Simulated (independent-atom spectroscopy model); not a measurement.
Model calculation of the angle-resolved photoelectron peak ratio of a uniform film on a substrate, with effective attenuation lengths from TPP-2M inelastic mean free paths (nominal band gaps) corrected for elastic scattering by the single-scattering albedo, Dirac-Hartree-Slater cross sections, magic-angle geometry in the dipole approximation. Angles are from the surface normal. Film MgO (3.35 g/cm³) on Al₂O₃ (3.95 g/cm³), photon energy 1253.6 eV, peaks Mg 2s (film) and Al 2s (substrate).

Attenuation lengths: 2.47 nm for the film peak in the film, 2.41 nm for the substrate peak in the film and 2.39 nm in the substrate.

Question: The model is R = R∞·[1 − exp(−d/(L_f cos θ))]/exp(−d/(L_s cos θ)), with L_f and L_s the lengths of the film and substrate peaks in the film, and R∞ = 0.8547 the ratio of the two bulk signals. How thick is the film?

```csv
emission angle (°),film/substrate ratio
0,1.53
10,1.57
20,1.70
30,1.95
40,2.42
45,2.81
50,3.39
55,4.31
```

Answer: d = 2.5 nm. At normal emission 1 − exp(−d/L_f) = 0.637 and exp(−d/L_s) = 0.355, which gives R ≈ 1.53.
